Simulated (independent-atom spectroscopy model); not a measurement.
# Angle-resolved photoemission from 0.73 nm ZrO₂ on Si

Simulated: angle-resolved photoelectron peak ratio of a uniform film on a substrate, with effective attenuation lengths from TPP-2M inelastic mean free paths (nominal band gaps) corrected for elastic scattering by the single-scattering albedo, Dirac-Hartree-Slater cross sections, magic-angle geometry in the dipole approximation. Angles are from the surface normal. Film ZrO₂ (5.04 g/cm³) on Si (2.33 g/cm³), photon energy 1486.7 eV, peaks O 1s (film) and Si 2s (substrate).

Attenuation lengths: 1.65 nm for the film peak in the film, 2.20 nm for the substrate peak in the film and 2.75 nm in the substrate.

The ratio is R = R∞·[1 − exp(−d/(L_f cos θ))]/exp(−d/(L_s cos θ)), with L_f and L_s the first two lengths and R∞ = 1.806 the ratio of the bulk signals, which holds the third.

```
emission angle (°)  film/substrate ratio
                 0                 0.900
                10                 0.915
                20                 0.965
                30                  1.06
                40                  1.22
                45                  1.34
                50                  1.51
                55                  1.73
```
